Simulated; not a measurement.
Input:

ScCl:
```yaml
crystal:
  lattice:
    - [1.71516, 0.99025, 9.21664]
    - [-1.71516, 0.99025, 9.21664]
    - [0.00000, -1.98050, 9.21664]
  atoms:
    - { symbol: Sc, position: [0.78792, 0.78792, 0.78792] }
    - { symbol: Sc, position: [0.21208, 0.21208, 0.21208] }
    - { symbol: Cl, position: [0.60401, 0.60401, 0.60401] }
    - { symbol: Cl, position: [0.39599, 0.39599, 0.39599] }
```
The run is spin-polarised.

This is the PBEsol-relaxed structure.

Q: All from PBEsol (plane waves, PAW), unless another level is named. Predict the magnetic order.

A: ferromagnetic.

Space group R-3m. The first step of the workflow began from a Materials Project structure, measured or hypothetical; the Crystallography Open Database files this formula in space group No. 166, but the cells were not matched. Its standing as an ambient phase is unchecked. Symmetry was held in the PBEsol relaxation; its stability against distortions is not shown here. Magnetic state: ferromagnetic, chosen from 5 collinear starts compared on coarse meshes (ties went to the first, and starts can fall back to one state), not a proven ground state. No Hubbard U is applied. A crystal of weakly bound layers computed without a dispersion correction: the cell and the soft elastic constants depend strongly on that.

Potentials: the later of the program's two PAW sets.
